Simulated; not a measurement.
NdTl:
```yaml
crystal:
  lattice:
    - [3.95289, 0.00000, 0.00000]
    - [0.00000, 3.95289, 0.00000]
    - [0.00000, 0.00000, 3.95289]
  atoms:
    - { symbol: Nd, position: [0.00000, 0.00000, 0.00000] }
    - { symbol: Tl, position: [0.50000, 0.50000, 0.50000] }
```

Relaxed with r²SCAN. Special points in fractions of this cell's reciprocal vectors: Γ (0.000, 0.000, 0.000); X (0.000, 0.500, 0.000); M (0.500, 0.500, 0.000); R (0.500, 0.500, 0.500).

Q: List the band energies nearest the Fermi level at these points for r²SCAN (plane waves, PAW).

A: In eV from the Fermi level; about four levels below and three above (degenerate sets whole), none deeper than 8.9 eV; points with the same levels are listed once.

```csv
k,below,above
Γ ↑,-0.76 -0.07 -0.06 -0.06,1.69 1.80 1.80
X ↑,-3.52 -0.82 -0.76 -0.74,0.00 0.21 0.75
M ↑,-0.99 -0.81 -0.78 -0.62,0.05 0.24 1.93
R ↑,-2.39 -2.39 -0.82 -0.82 -0.59,0.05 1.93 1.98 1.98
Γ ↓,-8.42,0.80 0.80 2.46
X ↓,-6.56 -3.07,1.17 1.22 1.23
M ↓,-6.45 -0.64 -0.64,1.15 3.03 3.14
R ↓,-4.83 -2.14 -2.14 -2.14,3.05 3.13 3.13
```

Space group Pm-3m (CsCl type). The workflow started from a Materials Project entry (that database holds measured and hypothetical structures alike); the Crystallography Open Database files this formula in space group No. 221, but the cells were not matched. Its standing as an ambient phase is unchecked. Symmetry was held in the r²SCAN relaxation; whether a distortion lowers the energy is not shown. The run started spin-polarised and ended ferromagnetic (3.84 μB per cell), the only order run, not a proven ground state. The cell computed holds one magnetic atom, so no antiferromagnetic order was within reach. Caveat: open 4f shells can settle in a state that is not the lowest. Here the 4f occupation breaks the cubic symmetry of the lattice, so levels that would be threefold degenerate at Γ in a cubic state are split. Other orbital occupations within this spin state were not tried. No Hubbard U is applied. Scalar-relativistic: spin–orbit coupling is off unless named, which matters more the heavier the elements.

Potentials: the later of the program's two PAW sets.
